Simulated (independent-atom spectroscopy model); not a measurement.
## X-ray reflectivity of CoSi₂ / InP

Model calculation of the specular X-ray reflectivity by Parratt recursion with Névot-Croce roughness and Henke factors; no beam divergence or background; θ is the grazing angle of incidence, not 2θ. Photon energy 6930.3 eV; layers from the top.

| layer | density (g/cm³) | thickness (nm) | roughness of its top (nm) |
| --- | --- | --- | --- |
| CoSi₂ | 4.73 | 6.63 | 0.92 |
| InP | 4.81 | substrate | 0.25 |

```tsv
θ (°)	log₁₀ R
0.1	-0.01
0.15	-0.01
0.2	-0.02
0.25	-0.03
0.3	-0.07
0.35	-0.28
0.4	-0.81
0.45	-1.21
0.5	-1.55
0.55	-1.86
0.6	-2.14
0.65	-2.39
0.7	-2.61
0.75	-2.79
0.8	-2.94
0.85	-3.05
0.9	-3.16
0.95	-3.26
1	-3.37
1.05	-3.49
1.1	-3.62
1.15	-3.78
1.2	-3.95
1.25	-4.15
1.3	-4.37
1.35	-4.61
1.4	-4.85
1.45	-5.05
1.5	-5.18
1.55	-5.22
1.6	-5.22
1.65	-5.23
1.7	-5.25
1.75	-5.30
1.8	-5.38
1.85	-5.50
1.9	-5.65
1.95	-5.83
2	-6.07
2.05	-6.37
```

The reflectivity stays below one half from 0.4° on. Away from its ends the grid shows no minima deeper than 0.02 in log₁₀ R, and log₁₀ R is -6.4 at 2.05°.
